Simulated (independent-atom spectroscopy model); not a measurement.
**Cr₅Se₈: calculated X-ray and electron spectroscopy data**

Density 5.564 g/cm³ (from a DFT-relaxed cell); formula mass 892 g/mol; mass fractions Cr 29.2 %, Se 70.8 %.

**X-ray optical constants.** Calculated from Henke scattering factors for independent atoms, n = 1 − δ + iβ; rough below about 100 eV and near edges. The attenuation length counts photoabsorption alone, and no critical angle is given where β exceeds 0.3 δ.

```csv
hν (eV),δ,β,attenuation length (μm),critical angle (°)
183.3,1.052e-02,1.146e-02,0.0470,–
254,7.781e-03,5.927e-03,0.0655,–
341,5.216e-03,2.811e-03,0.103,–
392.4,4.111e-03,1.924e-03,0.131,–
467,2.953e-03,1.151e-03,0.184,–
676.8,1.581e-03,6.837e-04,0.213,–
1253.6,4.888e-04,9.614e-05,0.819,1.79
1740,2.899e-04,1.165e-04,0.487,–
1800,2.784e-04,1.037e-04,0.529,–
4510.8,4.917e-05,3.776e-06,5.79,0.568
```

The total electron density is 1.47 per Å³.

**Electron mean free paths.** Computed with TPP-2M (inelastic) and free-atom Dirac partial waves (elastic, transport); the effective attenuation length for overlayers is L = λ(1 − 0.738 ω) with albedo ω = λ/(λ + λ_tr). The TPP-2M gap parameter is set to 0, which shortens the paths if the solid is an insulator. Both formulas are extrapolated above 2 keV.

TPP-2M valence count per formula unit: 78; free-electron plasmon energy 20.1 eV.

```
energy (eV)  inelastic λ (nm)  elastic (nm)  transport (nm)  albedo  attenuation length (nm)
        100             0.500         0.391            1.01   0.332                    0.378
        200             0.670         0.507            1.25   0.349                    0.497
        235             0.733         0.544            1.40   0.344                    0.547
        273             0.801         0.582            1.55   0.340                    0.599
       1000              1.97          1.13            6.05   0.246                     1.62
       1400              2.56          1.36            9.43   0.213                     2.15
       2000              3.39          1.68            15.4   0.180                     2.94
      10000              12.8          4.83             179   0.067                     12.2
```

**Photoelectron survey.** Simulated without chemical shifts from Dirac-Slater cross sections, dipole angular factors and TPP-2M paths; analyser transmission is flat. The TPP-2M gap parameter is set to 0, which shortens the paths if the solid is an insulator. Listed are full shells bound by more than 14 eV, with kinetic energy above 150 eV and area above 1 % of the strongest (a doublet is listed only if both partners pass the cuts on binding and kinetic energy, and then whole if its stronger partner passes 1 %); Auger lines and the 2s levels of N, O and F are left out, and shallow levels are bands in real solids.

Conditions: photon energy 1253.6 eV, 54.7° between source and analyser.

```
binding energy (eV)  assignment  relative intensity
               42.2       Cr 3p                22.9
               54.6    Se 3d5/2                47.2
               55.5    Se 3d3/2                32.4
               74.1       Cr 3s                10.3
              160.7    Se 3p3/2                80.8
              166.5    Se 3p1/2                41.5
              229.6       Se 3s                34.5
              574.1    Cr 2p3/2               100.0
              583.8    Cr 2p1/2                51.1
              696.0       Cr 2s                38.3
```

**Electron-excited X-ray lines.** Line intensities are computed for a thin foil, without absorption or detector efficiency. Only a fixed set of main lines is modelled (Kα, Kβ; from Sc Lℓ, Lη, Lα, Lβ1-4,6,15, Lγ1-3; from Gd Mα and Mβ, which are rough), and Siegbahn partners within 80 eV are merged at their weighted mean. Lines under 0.5 % are left out.

Conditions: 100 keV beam, spectrum up to 20 keV.

```
energy (keV)  assignment  relative intensity
       0.500       Cr Lℓ                 5.3
       0.510       Cr Lη                 1.6
       0.572    Cr Lα1,2                33.6
       0.581      Cr Lβ1                10.5
       0.652    Cr Lβ3,4                 2.4
       1.204       Se Lℓ                 4.5
       1.245       Se Lη                 1.7
       1.379    Se Lα1,2               100.0
       1.419      Se Lβ1                42.7
       1.490    Se Lβ3,4                 5.9
       5.412    Cr Kα1,2                59.2
       5.947    Cr Kβ1,3                 7.6
      11.208    Se Kα1,2                63.2
      12.494    Se Kβ1,3                 9.5
      12.652      Se Kβ2                0.52
```
